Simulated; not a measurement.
An input:

Input:
```yaml
crystal:
  lattice:
    - [3.9015888294, 0.0, 0.0]
    - [0.0, 3.9015888294, 0.0]
    - [0.0, 0.0, 3.9015888294]
  atoms:
    - { symbol: Nb, position: [0.0, 0.0, 0.0] }
    - { symbol: Zn, position: [0.5, 0.0, 0.5] }
    - { symbol: Zn, position: [0.0, 0.5, 0.5] }
    - { symbol: Zn, position: [0.5, 0.5, 0.0] }
kpoints:
  mp_grid: { grid: [11, 11, 11] }
  band_path:
    path:
      - [[0.0, 0.0, 0.0], [0.0, 0.5, 0.0], [0.5, 0.5, 0.0], [0.0, 0.0, 0.0], [0.5, 0.5, 0.5], [0.0, 0.5, 0.0]]  # Γ-X-M-Γ-R-X
      - [[0.5, 0.5, 0.5], [0.5, 0.5, 0.0]]  # R-M
    npoints: 18
hamiltonian:
  xc: r2scan
  pseudopotentials: { kind: paw }
scf:
  n_extra_bands: 8
  convergence: { dr2_threshold: 0.0000000001 }
  occupations: { method: gaussian, width: 0.1 }
checkpoint: { write: metal.run }
output:
  forces: true
  stress: true
  eigenvalues: true
  cutoff_correction: 700 eV
  dos:
    e_range: [-15.0, 12.0]
    de: 0.05
    nscf_kmesh: { grid: [16, 16, 16] }
    projected: { site_lists: { cell: [Nb, Zn] } }
```

### Question
How many symmetry operations and irreducible k-points will the run report?

### Answer
48 operations, 56 of 1331 k-points.

### Question
With a cutoff of 500 eV, how many plane waves at Γ?

### Answer
1503.

It took very roughly 40 core-seconds on shared server cores.

Space group Pm-3m (Cu3Au type). The first step of the workflow began from a Materials Project structure, measured or hypothetical; the Crystallography Open Database files this formula in space group No. 221, but the cells were not matched. Whether it is the stable phase at ambient conditions was not checked. The cell was relaxed with r²SCAN under the symmetry of its start; its stability against distortions is not shown here. No spin polarisation was allowed.

Potentials: the later of the program's two PAW sets.

The program is a plane-wave DFT code.
